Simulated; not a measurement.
From a trial cell to the properties of zincblende-structured AcTe

Method: PBEsol, scalar-relativistic; no spin polarisation; PAW, 600 eV, Γ-centred 8×8×8 mesh, 0.05 eV Gaussian smearing; PAW files: the program's generated set soft_2.

This is a trial structure made by placing the elements on a prototype's sites, so it needn't be the stable form.

The start:

```xyz
2
Lattice="0.0000 3.7413 3.7413 3.7413 0.0000 3.7413 3.7413 3.7413 0.0000" Properties=species:S:1:pos:R:3 pbc="T T T"
Ac    0.0000    0.0000    0.0000
Te    1.8707    1.8707    1.8707
```

The first steps of the search for zero pressure:

```tsv
run	level	k-mesh	kind	V (Å³/atom)	P (GPa)	gap on the mesh (eV)
1	PBEsol	8×8×8	fixed cell	52.37	-1.4	metal
2	PBEsol	8×8×8	fixed cell	51.87	-1.1	metal
```

Task: At which volume does PBEsol reach zero pressure?

Result: 50.06 Å³/atom, about 4.4 % under the start.

The steps that followed:

```tsv
run	level	k-mesh	kind	V (Å³/atom)	P (GPa)	E − E(final) (meV/atom)	gap on the mesh (eV)
3	PBEsol	8×8×8	fixed cell	50.06	0.0	0.0	metal
```

The final structure (symmetry read at 0.01 Å). Symmetry: F-43m, No. 216, cubic system. Conventional cell: a = 7.371 Å, b = 7.371 Å, c = 7.371 Å, α = 90.00°, β = 90.00°, γ = 90.00°. Ac (site symmetry -43m) is surrounded by 4 Te at 3.19 Å. Te (site symmetry -43m) has 4 Ac at 3.19 Å as nearest neighbours. (Shells end 15 % past the nearest neighbour.)

| atom | site | symmetry | x | y | z |
| --- | --- | --- | --- | --- | --- |
| Ac | 4a | -43m | 0.0000 | 0.0000 | 0.0000 |
| Te | 4d | -43m | 0.2500 | 0.2500 | 0.7500 |

At the final geometry the gap, band path included, is zero (metallic). The equation of state gives B0 = 35 GPa and B0′ = 4.1. Against the elements' standard states, run alike and uncorrected, the formation energy is -0.89 eV/atom. The runs in the table took roughly 0.8 core-minutes.

**Reading the result.**

The calculation's cell holds 37 valence electrons, an odd number. Without magnetic order each band takes two, so one stays part-filled and the crystal must be a metal. A formal count (Ac³⁺, Te²⁻) leaves 1 electron a formula unit beyond the anions' closed shells. It goes into the bands above the anion p states, which fits the metal found.

Spin–orbit coupling, which matters for such heavy elements, is left out. Spin polarisation wasn't tried.
